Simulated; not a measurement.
NbNF2 in space group P4/mmm (No. 123; Nb on 1a, N on 1b, F on 2f) under volume change, PBEsol in a plane-wave PAW code, shape and atoms relaxed at each volume.

```csv
V (Å³/atom),E − E(relaxed) (meV/atom),P (GPa)
14.595,63.0,15.23
15.076,26.4,9.31
15.558,6.2,4.27
16.039,0.0,0.00
16.520,5.6,-3.62
17.001,21.2,-6.69
17.482,45.2,-9.26
```

Q: What does a third-order Birch–Murnaghan fit give for V₀, B₀ and B′?

A: V₀ = 16.04 Å³/atom, B₀ = 131 GPa, B′ = 4.5.

The start of the workflow was typed in or built on a structure type; neither database checked (COD, Materials Project) lists it. Whether it is the stable phase at ambient conditions was not checked. The cell was relaxed with PBEsol under the symmetry of its start; its stability against distortions is not shown here. The workflow began spin-polarised and lost its moments. The cell computed holds one magnetic atom, so no antiferromagnetic order was within reach.

Potentials: the earlier of the program's two PAW sets. The files were generated under PBE; for other functionals the program regenerates the frozen cores, and for LDA and PBEsol the local potential too.
